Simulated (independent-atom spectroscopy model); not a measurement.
# X-ray reflectivity of Hf / InP / GaN

Model calculation of the specular X-ray reflectivity by Parratt recursion with Névot-Croce roughness and Henke factors; no beam divergence or background; θ is the grazing angle of incidence, not 2θ. Photon energy 6930.3 eV; layers from the top.

| layer | density (g/cm³) | thickness (nm) | roughness of its top (nm) |
| --- | --- | --- | --- |
| Hf | 11.43 | 4.67 | 0.76 |
| InP | 4.68 | 8.84 | 0.67 |
| GaN | 6.15 | substrate | 0.21 |

```tsv
θ (°)	log₁₀ R
0.1	-0.02
0.15	-0.03
0.2	-0.05
0.25	-0.06
0.3	-0.09
0.35	-0.15
0.4	-0.57
0.45	-0.48
0.5	-0.59
0.55	-0.77
0.6	-0.98
0.65	-1.20
0.7	-1.37
0.75	-1.50
0.8	-1.62
0.85	-1.79
0.9	-2.02
0.95	-2.33
1	-2.74
1.05	-3.18
1.1	-3.41
1.15	-3.44
1.2	-3.54
1.25	-3.80
1.3	-4.16
1.35	-4.07
1.4	-3.73
1.45	-3.53
1.5	-3.46
1.55	-3.49
1.6	-3.63
1.65	-3.84
1.7	-4.11
1.75	-4.30
1.8	-4.30
1.85	-4.24
1.9	-4.24
1.95	-4.34
2	-4.56
2.05	-4.92
```

The reflectivity stays below one half from 0.4° on. Away from its ends the grid shows 3 minima deeper than 0.02 in log₁₀ R, and log₁₀ R is -4.9 at 2.05°.
